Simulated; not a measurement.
## ZnSe₂ and its competing phases

Theory: DFT PBE, scalar-relativistic, plane waves, PAW. All cells share a 420 eV cutoff and Γ-centred k meshes spaced at most about 0.3 Å⁻¹ (about 0.25 or finer for metals, 2π included). No spin polarisation.

Formation energies are uncorrected and refer to the elements' standard structures at the same level.

All energies are static (0 K, no zero-point motion). The reference form of Se is held partly by dispersion forces, which this level lacks.

The competitors are the elements and 2 reference phases of this chemical system (from databases or known types: ZnSe, ZnSe2), relaxed at the same level; other known phases may be missing.

The candidate was reached from: random cell.

```cif
data_structure
_symmetry_space_group_name_H-M 'P 1'
_symmetry_Int_Tables_number 1
_cell_length_a 4.1557
_cell_length_b 4.1557
_cell_length_c 3.8092
_cell_angle_alpha 90.000
_cell_angle_beta 90.000
_cell_angle_gamma 90.000
_cell_volume 65.78
loop_
_atom_site_label
_atom_site_type_symbol
_atom_site_fract_x
_atom_site_fract_y
_atom_site_fract_z
_atom_site_occupancy
Zn1 Zn 0.00000 0.00000 0.00000 1
Se1 Se 0.00000 0.50000 0.50000 1
Se2 Se 0.50000 0.00000 0.50000 1
```

The lowest competing mixture at this composition:

| phase | space group | source | share of atoms | ΔE_f (eV/atom) |
| --- | --- | --- | --- | --- |
| Se | - | element | 0.3333 | 0.000 |
| ZnSe | F-43m (No. 216) | Materials Project | 0.6667 | -0.713 |

Question: What are the hull's energy here, the candidate's formation energy and its margin?

Answer: The hull lies at -0.475 eV/atom, the weighted sum of the last column. The candidate has 0.061 eV/atom, which is 0.54 eV/atom above it. The candidate matches no cell in the subsets of the Crystallography Open Database and the Materials Project at hand. A phase this far over the hull is unlikely to be made. Shaken at random and relaxed again it fell by 0.33 eV/atom, so it probably isn't a firm minimum.
